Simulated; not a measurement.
Input file for the program:

Input:
```yaml
crystal:
  lattice:
    - [0.0, 1.9188448537, 1.9188448537]
    - [1.9188448537, 0.0, 1.9188448537]
    - [1.9188448537, 1.9188448537, 0.0]
  atoms:
    - { symbol: Zn, position: [0.0, 0.0, 0.0] }
kpoints:
  mp_grid: { grid: [18, 18, 18] }
  band_path:
    path:
      - [[0.0, 0.0, 0.0], [0.5, 0.0, 0.5], [0.625, 0.25, 0.625]]  # Γ-X-U
      - [[0.375, 0.375, 0.75], [0.0, 0.0, 0.0], [0.5, 0.5, 0.5], [0.5, 0.25, 0.75], [0.5, 0.0, 0.5]]  # K-Γ-L-W-X
    npoints: 18
basis: { xc_grid: 2 }
hamiltonian:
  xc: pbesol
  pseudopotentials: { kind: paw }
scf:
  n_extra_bands: 8
  convergence: { dr2_threshold: 0.0000000001 }
  occupations: { method: gaussian, width: 0.1 }
checkpoint: { write: metal.run }
output:
  forces: true
  stress: true
  eigenvalues: true
  cutoff_correction: 700 eV
  dos:
    e_range: [-15.0, 12.0]
    de: 0.05
    nscf_kmesh: { grid: [28, 28, 28] }
    projected: { site_lists: { cell: [Zn] } }
```

Output (shortened):

```
Pseudopotential: Zn, paw, valence charge 12
Functional definition: PBEsol
Crystal: 1 atoms, lattice volume = 14.130 Å³
Basis set: ecut = 420 eV, 283 PW (Γ), exchange–correlation on 40×40×40 points (8 copies of the dense FFT grid, shifted against one another)
Bands: 14, of which v1, the nominal top of the filled ones, is band 6 counted from 1 (5 counted from 0)
Symmetry: 48 space group operations
Space group: Fm-3m (ITA 225), of the structure as read, at distance tolerance 2.4e-5 Å
k-points: 195 of 5832
SCF iter   1: F=—  HF=-3280.880500 eV  |F-HF|=—  |Δ(HF+E_count)|=         —  Δρ=4.73e-3  dr2=1.57e-3  ethr=1.77e-3  ⟨swp⟩=4.9  Hψ=15346  notcnv=0  defer=74
preconditioner: auto → none
SCF iter   2: F=—  HF=-3280.880117 eV  |F-HF|=—  |Δ(HF+E_count)|=   3.84e-4  Δρ=1.88e-3  dr2=2.94e-4  ethr=1.31e-5  ⟨swp⟩=2.2  Hψ=5674  notcnv=0  defer=114
SCF iter   3: F=—  HF=-3280.879904 eV  |F-HF|=—  |Δ(HF+E_count)|=   2.12e-4  Δρ=5.48e-4  dr2=1.48e-5  ethr=2.45e-6  ⟨swp⟩=2.0  Hψ=3313  notcnv=0  defer=114
SCF iter   4: F=—  HF=-3280.879910 eV  |F-HF|=—  |Δ(HF+E_count)|=   5.98e-6  Δρ=7.06e-5  dr2=4.63e-7  ethr=1.23e-7  ⟨swp⟩=2.0  Hψ=3061  notcnv=0  defer=114
SCF iter   5: F=—  HF=-3280.879910 eV  |F-HF|=—  |Δ(HF+E_count)|=   9.18e-7  Δρ=4.85e-6  dr2=1.78e-9  ethr=3.86e-9  ⟨swp⟩=2.3  Hψ=3271  notcnv=0  defer=114
SCF iter   6: F=-3280.879910 eV  HF=-3280.879910 eV  |F-HF|=2.05e-11  |Δ(HF+E_count)|=   1.04e-9  Δρ=5.44e-7  dr2=2.95e-11  ethr=1.00e-12  ⟨swp⟩=8.0  Hψ=12267  notcnv=0
SCF 1 converged in 6 iterations: F = -3280.879910 eV  dr2 = 2.95e-11
NSCF: frozen V_eff on 110 k-points
NSCF: frozen V_eff on 624 k-points
SCF converged after 6 iterations
Free energy (F): -3280.879910 eV
Harris-Foulkes:  -3280.879910 eV  (|F-HF|=2.05e-11)
Internal energy: -3280.878218 eV  (E = F + TS)
E sigma→0 (E₀):  -3280.879064 eV
Entropy (-TS):   -0.001692 eV (-1.692 meV/atom)
Estimated correction to a cutoff of 700 eV: -0.001841 eV
Fermi energy:    11.899243 eV
--- Per-component energies (eV) ---
  E_band       = 58.778839
  E_kinetic    = 131.799326
  E_local      = -1483.955256  (includes V_loc(G=0)·N_el)
  E_nonlocal   = 611.470097
  E_hartree    = 621.760346
  E_xc         = -136.757419
  E_vxc        = -53.871916  (∫ρ·V_xc dr)
  E_paw        = -1787.364801  (= ΣΔE_a)
  E_vpaw       = -390.183480  (= ΣTr[D̂ρ^β])
  E_aug_tail   = -0.000376  (compensation charges beyond the density's cutoff)
  E_ewald      = -1238.627489
  E_core_change = 0.797355  (= ΣΔE_core)
  E_smearing   = -0.001692  (= −TS)
  E_closure    =  0.000000  (closes the sum)
  Σ components = -3280.879910   (vs F -3280.879910, Δ=0.00e0)
  [band-id]    e_kinetic+e_local+e_nonlocal+2·e_hartree+e_vxc+e_vpaw+e_augmentation_tail = 58.779087   (vs E_band 58.778839, Δ=2.48e-4)
--- Forces (eV/Å), atoms counted from 1 ---
  atom   1  Zn     0.00000000     0.00000000     0.00000000
  max |Σ_I F_I| component: 0.0 eV/Å
--- Stress (GPa, compression-positive) ---
       -0.000064       0.000000       0.000000
        0.000000      -0.000064       0.000000
        0.000000       0.000000      -0.000064
  P = ⅓ Tr σ = -0.0001 GPa (-0.001 kbar)
--- Band table (eV; the first three rows and the last of 195) ---
  k-point 0: bands = ["1.0126", "4.1995", "4.1995", "4.1995", "4.6390", "4.6390", "30.9773", "31.1092", "31.1092", "31.1092", "33.6010", "33.6010", "33.6010", "38.0752"]
  k-point 1: bands = ["1.1106", "4.1900", "4.2118", "4.2118", "4.6353", "4.6353", "29.1256", "30.7564", "30.7564", "30.9886", "34.1155", "34.1155", "35.2927", "38.1765"]
  k-point 2: bands = ["1.4005", "4.1673", "4.2435", "4.2435", "4.6283", "4.6283", "26.3325", "30.1021", "30.1021", "30.9050", "35.2542", "35.2542", "36.4609", "38.2112"]
  k-point 194: bands = ["3.7682", "3.9503", "4.1976", "4.6729", "5.0444", "13.5977", "14.9430", "15.2698", "16.3604", "33.1994", "34.0280", "36.2833", "39.1452", "51.8628"]
```

Cost: roughly 13 core-seconds on shared cores.

The workflow started from a Materials Project entry (that database holds measured and hypothetical structures alike); the Crystallography Open Database copy checked does not list it. It is not the phase usual at ambient conditions (space group No. 194). Symmetry was held in the PBEsol relaxation; its stability against distortions is not shown here.

Potentials: the later of the program's two PAW sets.

The program is a plane-wave DFT code.
